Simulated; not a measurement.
## Pressure against volume in HoAu₄

The cell was found by a structure search, and a cell as deposited in COD relaxes into it.

Computed with DFT PBE, scalar-relativistic, plane waves, PAW, and for the lanthanide a 4f-in-core norm-conserving potential. Plane waves to 690 eV, an 8×8×8 mesh through Γ for the 5-atom cell and 0.10 eV Gaussian smearing; no spin polarisation.

```xyz
5
Lattice="-3.3869 3.3869 2.1074 3.3869 -3.3869 2.1074 3.3869 3.3869 -2.1074" Properties=species:S:1:pos:R:3 pbc="T T T"
Ho    0.0000    0.0000    0.0000
Au    1.3497    4.0593    0.0000
Au    0.6723    2.0373    2.1074
Au    2.0373   -0.6723    2.1074
Au    2.7146    1.3497    0.0000
```

The cell was set to several volumes, with shape and atoms relaxed at each where symmetry leaves them free. Pressure is positive in compression, and energies count from the lowest row. No row has a gap on its mesh.

```csv
row,V (Å³/atom),P (GPa),ΔE (meV/atom)
1,17.019,21.25,134.3
2,17.599,?,?
3,18.180,8.62,29.1
4,18.760,3.90,6.8
5,19.340,0.00,0.0
6,19.920,-3.20,6.0
7,20.500,-5.82,22.6
8,21.274,-8.56,57.7
```

Question: Find B = −V·ΔP/ΔV from rows 4 and 6 and from rows 1 and 3, and from the two its slope B′ and its value B0 at zero pressure.

Answer: Rows 4 and 6 give −(18.760 + 19.920)/2 × (-3.20 − (3.90))/(19.920 − 18.760) = 118.4 GPa at a mean pressure of 0.35 GPa. Rows 1 and 3 give −(17.019 + 18.180)/2 × (8.62 − (21.25))/(18.180 − 17.019) = 191.5 GPa at a mean pressure of 14.93 GPa. So B′ = (191.5 − 118.4)/(14.93 − (0.35)) = 5.01 and B0 = 118.4 − 5.01 × (0.35) = 116.6 GPa. A third-order Birch–Murnaghan fit to all the energies gives B0 = 117.3 GPa and B′ = 5.5.

Question: Estimate the pressure and energy of row 2.

Answer: From row 5, V0 = 19.340 × (1 + (0.00)/116.6) = 19.340 Å³/atom. Murnaghan's form P = (B0/B′)·[(V0/V)^B′ − 1] gives (116.6/5.01) × [(19.340/17.599)^5.01 − 1] = 14.06 GPa; the computed pressure is 14.33 GPa, so the estimate is off by -0.27 GPa. The work of compression from row 3, with the mean of the two pressures, gives ΔE = 29.1 + (14.06 + 8.62)/2 × (18.180 − 17.599)/160.2 × 1000 = 70.2 meV/atom (1 eV/Å³ = 160.2 GPa); the computed value is 70.3 meV/atom.

Spin–orbit coupling, which can matter for Au, is left out. All volumes keep the k mesh of the relaxed cell. Symmetry constrained the relaxation, so the result can be a saddle point.

The lanthanide is trivalent by construction, without f bands, f moments or other valences.

Wall time of the runs with 5 atoms in the input, where recorded: PBE fixed-volume relaxation (7 runs), 85 s to 2.7 min each; PBE cell relaxation (4 runs), 50 s to 4 min each. They ran on one thread of Arm Neoverse V1. Launch command: `dft run input.yaml --threads 1 --pin off --max-ram 2816MiB --backend cpu --events-out ev --progress --plain --runs-dir out`. Each time covers all that its run computed. The hosts were shared, and the program was a development build.
